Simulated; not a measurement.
CaGaGeH in space group P3m1 (No. 156; Ca on 1b, Ga on 1a, Ge on 1c, H on 1a) at seven volumes, DFT-PBE with PAW potentials, shape and atoms relaxed at each. One row is withheld.

```csv
V (Å³/atom),P (GPa)
16.278,5.30
16.815,3.27
17.352,?
17.888,0.00
18.425,-1.31
18.962,-2.44
19.498,-3.41
```

Problem. Fit the shown pressures and predict the withheld one.

Solution. P = (3/2)B₀(x^(7/2) − x^(5/2))[1 + (3/4)(B′ − 4)(x − 1)] with x = (V₀/V)^(2/3). Least squares on the six rows gives V₀ = 17.888 Å³/atom, B₀ = 46.8 GPa, B′ = 3.88. At V = 17.352, x = 1.0205 and P = 1.51 GPa. The run itself gave 1.51 GPa.

The workflow started from a Materials Project entry (that database holds measured and hypothetical structures alike); the Crystallography Open Database files this formula in space group No. 156, but the cells were not matched. Its standing as an ambient phase is unchecked. The cell was relaxed with PBE under the symmetry of its start; whether a distortion lowers the energy is not shown.

Potentials: the later of the program's two PAW sets.
